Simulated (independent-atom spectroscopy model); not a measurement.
# Microprobe k-ratios of RbCrO₃F

Material: RbCrO₃F, density 2.996 g/cm³ (from a DFT-relaxed cell). k-ratios are calculated against notional pure-element standards by Monte Carlo with 8000 tracks; absorption is included, secondary fluorescence is not, and H to Be give no line. Absorption of lines under 1 keV comes from tables that are poor there, so their k-ratios are uncertain by tens of per cent; lines near an edge of the matrix are ill-defined too.

Beam 20 keV at normal incidence, take-off angle 40°.

```
 line  mass share (%)  k-ratio  k / mass fraction  escaping fraction  mean depth (nm)
Rb Lα            41.8    0.322               0.77               0.59              990
Cr Kα            25.4    0.239               0.94               0.94              840
 O Kα            23.5   0.0795               0.34               0.15             1100
 F Kα             9.3   0.0159               0.17               0.10             1100
```

Run: 0.92 s of CPU time on 1 thread of Intel(R) Xeon(R) Processor @ 2.60GHz (shared host), peak memory 0.87 GiB. The time includes the standards where they had not yet been cached.
